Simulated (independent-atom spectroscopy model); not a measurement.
DySi₂Ir₂: ion backscattering

Material: DySi₂Ir₂, density 12.356 g/cm³ (from a cell in the Crystallography Open Database). Calculated for a thin film: kinematic factor at the mean atomic weight, Rutherford cross section in the laboratory frame with L'Ecuyer screening, area = atoms × cross section. Energy loss, isotope splitting and nuclear resonances are left out, resolution is ideal, and atoms about as light as the ion give no peak.

Conditions: 1.5 MeV ⁴He ions, scattering angle 170°.

```tsv
energy (keV)	assignment	relative intensity	kinematic factor	cross section (b/sr)
849	Si	3.2	0.5657	0.439
1360	Dy	36.9	0.9068	10.0
1381	Ir	100.0	0.9207	13.6
```

Task: How do the shares of the listed intensity compare with the atomic fractions?

Result: Ir: 71.4 % of the intensity, 40.0 % of the atoms; Dy: 26.3 % of the intensity, 20.0 % of the atoms; Si: 2.3 % of the intensity, 40.0 % of the atoms. The Rutherford cross section grows roughly as Z².
